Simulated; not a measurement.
The relaxed structure here is a generated cell of TiB2: the first start was made by placing the elements on the sites of a structure type, and the end was not matched to a known phase here, so it may be hypothetical. Known forms of TiB2 include space group No. 191.

A relaxed structure of TiB2. All values below come from PBEsol (plane waves to 420 eV, PAW, scalar-relativistic).

```
CELL_PARAMETERS angstrom
      0.00000     2.59798     6.84331
      1.51473     0.00000     6.84331
      1.51473     2.59798     0.00000
ATOMIC_POSITIONS crystal
  Ti 0.99775 0.99775 0.00225
  Ti 0.76854 0.76854 0.23146
  B  0.21315 0.54779 0.45221
  B  0.54779 0.21315 0.78685
  B  0.44400 0.78077 0.21923
  B  0.78077 0.44400 0.55600
```

Q: Determine the symmetry and give the standard cell with its independent sites.

A: Space group Fmm2 (No. 42); a = 3.0295 Å, b = 5.1960 Å, c = 13.6866 Å, α = β = γ = 90.00°

| atom | site | symmetry | x | y | z |
|---|---|---|---|---|---|
| Ti | 4a | mm2 | 0.0000 | 0.0000 | 0.0022 |
| Ti | 4a | mm2 | 0.0000 | 0.0000 | 0.2315 |
| B | 8c | m.. | 0.0000 | 0.3327 | 0.1195 |
| B | 8c | m.. | 0.0000 | 0.1684 | 0.3876 |

Q: Give the shortest distances between elements (the closest pairs, up to four, under 3.6 Å).

A: B–B 1.74 Å; B–Ti 2.31 Å; Ti–Ti 3.01 Å.

- Volume per atom = 8.98 Å³
- Band gap = zero (metallic)
- Density of states at the Fermi level = about 0.26 states/eV/atom (0.05 eV Fermi–Dirac broadening, 14×14×14 k-mesh)

No spin polarisation in the result.

The run could not lose the symmetry of its start: the end is stationary, and may be a saddle point rather than a minimum.
